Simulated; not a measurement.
## CsCl-type PaS

The computed numbers are results of PBEsol, scalar-relativistic (collinear spin) in a plane-wave PAW code at 420 eV, 10×10×10 k-mesh, Gaussian smearing of 0.05 eV. The datasets are the program's generated set soft_2.

```
CELL_PARAMETERS angstrom
3.34960 0.00000 0.00000
0.00000 3.34960 0.00000
0.00000 0.00000 3.34960
ATOMIC_POSITIONS crystal
Pa 0.00000 0.00000 0.00000
S 0.50000 0.50000 0.50000
```

This is a trial structure: such lanthanide and actinide compounds mostly take the rock-salt structure.

Magnetic state: non-magnetic, site spin moments none.

The run above is the reference. The same cell was run again with other input settings; several of them aren't fit for production, so the rows show the settings' effect and aren't properties of the material.

```tsv
keys changed	outcome	ΔE (meV/atom)	P (GPa)	gap on the mesh (eV)	cell moment (μB)	largest force component (eV/Å)	SCF iterations	rough core-seconds	new warnings
none (reference)	converged	0.0	0.0	metal	0.00	0.000	–	–	–
scf.mixing.preconditioner: "kerker"	converged	0.0	0.0	metal	0.00	0.000	12	8	–
scf.n_extra_bands: 4; scf.mixing.algorithm: "anderson"; scf.mixing.beta: 0.9	converged	0.0	0.0	metal	0.00	0.000	10	7	moment headroom below auto; stability check not made
```

These changes also left energy (to 0.1 meV/atom), pressure, gap, moment and forces as in the reference: scf.n_extra_bands: 16 | scf.mixing.algorithm: "anderson"; scf.mixing.beta: 0.05 | basis.xc_grid: 3 | scf.n_extra_bands: 8; scf.initial_density.chi_scale: 0.0 | scf.initial_density.chi_scale: 0.1.

ΔE is the energy with the smearing extrapolated to zero. It is left out where the change alters the Hamiltonian or the spin treatment. The varied runs start from atomic densities (corrected by the program's trained start where that serves), with the default search for lower states unless a row changes it.

Problem. What happens with these changes: scf.convergence.dr2_threshold: 1e-06; basis.ecutwfc: 420 → "250 eV"?

Solution. outcome converged, ΔE (meV/atom) 209.4, P (GPa) -0.2, gap on the mesh (eV) metal, cell moment (μB) 0.00, largest force component (eV/Å) 0.000, SCF iterations 12, rough core-seconds 7, new warnings cutoff below recommended; force scf threshold loose; stress scf threshold loose.

Problem. What happens with these changes: basis.ecutwfc: 420 → "250 eV"?

Solution. outcome converged, ΔE (meV/atom) 209.4, P (GPa) -0.2, gap on the mesh (eV) metal, cell moment (μB) 0.00, largest force component (eV/Å) 0.000, SCF iterations 12, rough core-seconds 5, new warnings cutoff below recommended.

Changing scf.mixing.preconditioner only steers the path to self-consistency, so the energy stays within 0.5 meV/atom.

Changing scf.initial_density.chi_scale only steers the path to self-consistency, so the energy stays within 0.5 meV/atom.

Of the reference: Spin–orbit coupling, which matters for such heavy elements, is left out. The starting moments died out; a magnetic state reached from other starts isn't excluded.

Hardware used for the timed runs behind this: 4 threads of Arm Neoverse V1. The hosts were shared with other jobs. The program was a development build.
